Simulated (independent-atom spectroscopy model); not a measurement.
Peak areas are calculated for a homogeneous solid (computed cross sections, dipole angular factors, TPP-2M paths, tabulated binding energies of the elements, no chemical shifts). The TPP-2M gap parameter is set to 0, which shortens the paths if the solid is an insulator. Listed are full shells bound by more than 14 eV, with kinetic energy above 150 eV and area above 1 % of the strongest (a doublet is listed only if both partners pass the cuts on binding and kinetic energy, and then whole if its stronger partner passes 1 %); Auger lines and the 2s levels of N, O and F are left out, and shallow levels are bands in real solids. Conditions: photon energy 1486.7 eV, 54.7° between source and analyser; density 2.317 g/cm³.

**Question.** Every element of the compound shows at least one peak. Which elements are present, and in what ratio?

| binding energy (eV) | relative intensity |
| --- | --- |
| 18.0 | 5.5 |
| 111.5 | 10.9 |
| 188.0 | 51.7 |
| 284.2 | 100.0 |

In this model the signal per atom, relative to the largest, is 1.00 for the peak at 284.2, 0.217 for the peak at 111.5, 0.517 for the peak at 188.0.

**Answer.** BeB₂C₂. Assignments: 18.0 C 2s, 111.5 Be 1s, 188.0 B 1s, 284.2 C 1s. Intensity over signal per atom gives C 100.0/1.00 ≈ 100, Be 10.9/0.217 ≈ 50, B 51.7/0.517 ≈ 100, in the ratio 2 : 1 : 2.
